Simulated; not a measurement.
Polymorphs of SiO₂, each relaxed with DFT-PBEsol with PAW potentials:

A: rutile (P4_2/mnm)
a = b = 4.1945 Å, c = 2.6782 Å, α = β = γ = 90.00°

```json
[
 {"atom": "Si", "site": "2a", "symmetry": "m.mm", "x": "0.0000", "y": "0.0000", "z": "0.0000"},
 {"atom": "O", "site": "4f", "symmetry": "m.2m", "x": "0.3061", "y": "0.3061", "z": "0.0000"}
]
```

B: P4_32_12
a = 5.028 Å, b = 5.028 Å, c = 7.011 Å, α = 90.00°, β = 90.00°, γ = 90.00°

```tsv
atom	site	symmetry	x	y	z
Si	4a	..2	0.2020	0.2020	0.0000
O	8b	1	0.3981	0.2604	0.1783
```

C: P4_2/nmc
a = b = 2.821 Å, c = 8.605 Å, α = β = γ = 90.00°

| atom | site | symmetry | x | y | z |
|---|---|---|---|---|---|
| Si | 2a | -4m2 | 0.0000 | 0.0000 | 0.0000 |
| O | 4d | 2mm. | 0.0000 | 0.5000 | 0.0993 |

Task: Rank these by energy per atom at 0 K (lowest first), as PBEsol gives it.

Result: B (+0 meV/atom), A (+69 meV/atom), C (+223 meV/atom)

Task: Give each one's gap.

Result: A 5.36 eV; B 5.57 eV; C 5.04 eV.

Constructed cells (a structure type filled with these elements, in neither database checked): C. Not the usual ambient phase: A; B; C. All cells were relaxed under the symmetry of their starts (and spin orders); stability against distortions was not tested throughout.

Energies hold the estimated change up to a 700 eV cutoff; steps of a few meV lie near the error of the meshes.

Potentials: the earlier of the program's two PAW sets. The files were generated under PBE; for other functionals the program regenerates the frozen cores, and for LDA and PBEsol the local potential too.
